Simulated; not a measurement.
In:
```
CELL_PARAMETERS angstrom
      3.10436     0.00000     0.00000
     -1.55218     2.68845     0.00000
      0.00000     0.00000    26.00000
ATOMIC_POSITIONS crystal
  In 0.00000 0.00000 0.50000
```
The layer is periodic in x and y and isolated along z.

Relaxed with r²SCAN+D4.

### Question
All from DFT-r²SCAN+D4 with PAW potentials, unless another level is named. Give the electronic character.

### Answer
metallic.

### Question
Predict the gap with spin–orbit coupling.

### Answer
none.

### Question
Next, the work function?

### Answer
4.07 eV.

Space group P6/mmm (flat triangular-type). The layer was typed in or built on a layer type; whether it exists free-standing was not checked. It is flat by the symmetry kept. Symmetry was held in the r²SCAN+D4 relaxation; whether a distortion lowers the energy is not shown. The pairwise dispersion correction was not fitted to metals. Spin–orbit coupling is left out wherever it is not named.

Potentials: the later of the program's two PAW sets.
